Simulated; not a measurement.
## Ti₃Sb₄ and its competing phases

The calculation used DFT PBE, scalar-relativistic, plane waves, PAW. All cells share a 420 eV cutoff and Γ-centred k meshes spaced at most about 0.3 Å⁻¹ (about 0.25 or finer for metals, 2π included). No spin polarisation.

Energies over the elements count from the elements' standard structures at the same level, with no fitted energy shifts.

All energies are static (0 K, no zero-point motion). Spin–orbit coupling, which can matter for Sb, is left out.

The competitors are the elements and 5 reference phases of this chemical system (from databases or known types: Ti2Sb, Ti3Sb, Ti5Sb3, TiSb, TiSb2), relaxed at the same level; other known phases may be missing.

The candidate was reached from: random cell.

```cif
data_structure
_symmetry_space_group_name_H-M 'Pm-3m'
_symmetry_Int_Tables_number 221
_cell_length_a 5.5419
_cell_length_b 5.5419
_cell_length_c 5.5419
_cell_angle_alpha 90.000
_cell_angle_beta 90.000
_cell_angle_gamma 90.000
_cell_volume 170.21
loop_
_atom_site_label
_atom_site_type_symbol
_atom_site_symmetry_multiplicity
_atom_site_Wyckoff_symbol
_atom_site_fract_x
_atom_site_fract_y
_atom_site_fract_z
_atom_site_occupancy
Ti1 Ti 3 c 0.00000 0.50000 0.50000 1
Sb1 Sb 3 d 0.50000 0.00000 0.00000 1
Sb2 Sb 1 b 0.50000 0.50000 0.50000 1
```

Q: Is it stable, and against what?

A: Not stable. Its formation energy is -0.219 eV/atom. The lowest competing mixture at this composition is this:

```csv
phase,space group,source,share of atoms,ΔE_f (eV/atom)
TiSb,P6_3/mmc (No. 194),COD,0.5714,-0.469
TiSb2,I4/mcm (No. 140),COD,0.4286,-0.393
```

The mixture lies at -0.436 eV/atom, and the candidate lies 0.22 eV/atom above it. The candidate matches no cell in the subsets of the Crystallography Open Database and the Materials Project at hand. A phase this far over the hull is unlikely to be made.
